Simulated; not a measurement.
Hill shear modulus from LDA minus that from PBEsol (% of the latter), each on its own relaxed cell (plane waves, PAW; no spin–orbit coupling, no Hubbard U), over 18 phases of the class «nitrides»: what sign and size do you expect?

Mean 5 %, median 5 %, mean absolute 5 %; eight in ten lie between 4 and 7 %, and 94 % are above zero.

Some cases that may be named, with their rank among the 18 from the lowest: Si3N4, P6_3/m (Si on 6h, N on 2c, N on 6h) 3 % (rank 2); AlSiCN, P3m1 (Al on 1b, Si on 1c, C on 1b, N on 1c) 4 % (rank 5); AlGa3N4, Pm (Pearson symbol mP8) 5 % (rank 11); InGaN2, P3m1 (In on 1a, Ga on 1c, N on 1c, N on 1a) 6 % (rank 12); Ca3BiN, anti-perovskite 8 % (rank 18).

The phases are those computed here (of each formula those with measured values and the lowest at some level), not a balanced benchmark, and neither functional is the truth. Pairs that end in unlike spin orders or unlike minima (c/a over 6 % apart, 30 % for weakly bound crystals), magnets with 4f shells, solids of gases and phases set aside for tests are left out, and so are metals.

Standing as an ambient phase not checked: AlSiCN, P3m1 (Al on 1b, Si on 1c, C on 1b, N on 1c); AlGa3N4, Pm (Pearson symbol mP8); InGaN2, P3m1 (In on 1a, Ga on 1c, N on 1c, N on 1a); Ca3BiN, anti-perovskite. Perhaps ordered models of mixed-site phases: AlGa3N4, Pm (Pearson symbol mP8); InGaN2, P3m1 (In on 1a, Ga on 1c, N on 1c, N on 1a). All cells were relaxed under the symmetry of their starts (and spin orders); stability against distortions was not tested throughout. Scalar-relativistic: spin–orbit coupling is off unless named, which matters more the heavier the elements.

Potentials: the later of the program's two PAW sets.

The program is a plane-wave DFT code.
